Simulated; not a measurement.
Input and command of a calculation (plane waves; scalar-relativistic PAW potentials unless the input names others):

```yaml
crystal:
  lattice:
    - [4.8408346416, 0.0, 0.0]
    - [0.0, 4.8408346416, 0.0]
    - [0.0, 0.0, 8.7722393564]
  atoms:
    - { symbol: Al, position: [0.0, 0.0, 0.0] }
    - { symbol: P, position: [0.0, 0.0, 0.5] }
    - { symbol: Pb, position: [0.5, 0.5, 0.0] }
    - { symbol: Pb, position: [0.5, 0.0, 0.2838947495] }
    - { symbol: Pb, position: [0.0, 0.5, 0.2838947495] }
    - { symbol: Pb, position: [0.5, 0.0, 0.7161052505] }
    - { symbol: Pb, position: [0.0, 0.5, 0.7161052505] }
basis:
  ecutwfc: 420
kpoints:
  mp_grid: { grid: [8, 8, 6] }
hamiltonian:
  xc: pbe
scf:
  occupations: { method: fixed }
  max_iter: 75
output:
  forces: true
  eigenvalues: true
  stress: true
```

```bash
dft run input.yaml --threads 1 --pin off --max-ram 2560MiB --backend cpu --events-out ev --progress --plain --runs-dir out
```

Abridged log:
```
Pseudopotentials: kind: paw
Pseudopotential: Al, paw, valence charge 3, recommended cutoff 420 eV (normal)
Pseudopotential: P, paw, valence charge 5, recommended cutoff 420 eV (normal)
Pseudopotential: Pb, paw, valence charge 14, recommended cutoff 420 eV (normal)
Functional definition: PBE
Crystal: 7 atoms, lattice volume = 205.566 Å³
Basis set: ecut = 420 eV, 4033 PW (Γ), exchange–correlation on 72×72×120 points (8 copies of the dense FFT grid, shifted against one another)
Bands: 47, of which v1, the nominal top of the filled ones, is band 39 counted from 1 (38 counted from 0)
Symmetry: 16 space group operations
Space group: P4/mmm (ITA 123), of the structure as read, at distance tolerance 5.9e-5 Å
k-points: 60 of 384
Initial density: superposition of atomic densities (neutral atoms: chi_scale 0, normalization atom), corrected by the library's trained network
Initial wavefunctions: pseudopotential atomic-orbital guess
Functional: x = pbe(κ = 0.804, μ = 0.21951497), c = pbe(β = 0.06672455)
SCF iter   1: F=—  HF=-60823.740523 eV  |F-HF|=—  |Δ(HF+E_count)|=         —  Δρ=1.13e-3  dr2=7.41e-3  ethr=1.77e-3  ⟨swp⟩=5.3  Hψ=10318  notcnv=0  defer=336
SCF iter   2: F=—  HF=-60823.740851 eV  |F-HF|=—  |Δ(HF+E_count)|=   3.28e-4  Δρ=6.03e-4  dr2=1.89e-3  ethr=9.50e-6  ⟨swp⟩=3.1  Hψ=6136  notcnv=0  defer=360
SCF iter   3: F=—  HF=-60823.740985 eV  |F-HF|=—  |Δ(HF+E_count)|=   1.34e-4  Δρ=3.87e-4  dr2=5.36e-4  ethr=2.42e-6  ⟨swp⟩=2.0  Hψ=3127  notcnv=0  defer=360
SCF iter   4: F=—  HF=-60823.741177 eV  |F-HF|=—  |Δ(HF+E_count)|=   1.92e-4  Δρ=9.50e-5  dr2=4.69e-5  ethr=6.88e-7  ⟨swp⟩=2.0  Hψ=3560  notcnv=0  defer=355
SCF iter   5: F=—  HF=-60823.741225 eV  |F-HF|=—  |Δ(HF+E_count)|=   4.85e-5  Δρ=3.94e-5  dr2=6.81e-6  ethr=6.01e-8  ⟨swp⟩=2.2  Hψ=3463  notcnv=0  defer=331
SCF iter   6: F=—  HF=-60823.741233 eV  |F-HF|=—  |Δ(HF+E_count)|=   7.39e-6  Δρ=1.22e-5  dr2=8.08e-7  ethr=8.73e-9  ⟨swp⟩=2.2  Hψ=3533  notcnv=0  defer=333
SCF iter   7: F=-60823.741233 eV  HF=-60823.741233 eV  |F-HF|=3.35e-8  |Δ(HF+E_count)|=   6.89e-7  Δρ=3.38e-6  dr2=4.12e-8  ethr=1.28e-10  ⟨swp⟩=13.2  Hψ=18373  notcnv=0
SCF 1 converged in 7 iterations: F = -60823.741233 eV  dr2 = 4.12e-8
SCF converged after 7 iterations
Free energy (F): -60823.741233 eV
Harris-Foulkes:  -60823.741233 eV  (|F-HF|=3.35e-8)
Internal energy: -60823.741233 eV  (E = F + TS)
E sigma→0 (E₀):  -60823.741233 eV
Fermi energy:    9.962231 eV
--- Forces (eV/Å), atoms counted from 1 ---
  atom   1  Al     0.00000000     0.00000000     0.00000000
  atom   2  P      0.00000000     0.00000000     0.00000000
  atom   3  Pb     0.00000000     0.00000000     0.00000000
  atom   4  Pb     0.00000000     0.00000000    -0.03864853
  atom   5  Pb     0.00000000     0.00000000    -0.03864853
  atom   6  Pb     0.00000000     0.00000000     0.03864853
  atom   7  Pb     0.00000000     0.00000000     0.03864853
--- Stress (GPa, compression-positive) ---
        0.309845       0.000000       0.000000
        0.000000       0.309845       0.000000
        0.000000       0.000000      -0.779567
  P = ⅓ Tr σ = -0.0533 GPa (-0.533 kbar)
```

Question: What should be changed?

Answer: The fault is fixed occupations on a metal: they fill the same number of bands at every k-point, while the true filling differs from point to point (scf.occupations: {"method": "gaussian", "width": 0.1} → {"method": "fixed"}, the first being the value of the sound run). Setting it back cures it. The log, from which this was withheld above, says: «WARN: a fill by count may have filled part of one level: at k-index 3 the highest filled band, 9.962231 eV, and the lowest empty band, 9.962231 eV, stand 5.329e-15 eV apart, within the solve's uncertainty, 3.162e-4 eV. If they are one level, whatever splits it, however little, can move the result. A smearing (`scf.occupations.method` with a `width`) well over the split that the run's distortions make …» The run converged all the same, with an energy at zero smearing 26.02 meV/atom above the reference's, pressure -0.05 GPa, largest force 0.039 eV/Å, no gap on the mesh, so convergence alone doesn't show that an input is right. A reference run on usual settings, whose relaxation ended at this geometry, converged, and the end of its own relaxation has pressure 0.00 GPa, largest force 0.001 eV/Å, no gap on the mesh.

The run took 33 s on 1 thread of Arm Neoverse V2, on a shared host, peak memory 0.65 GiB.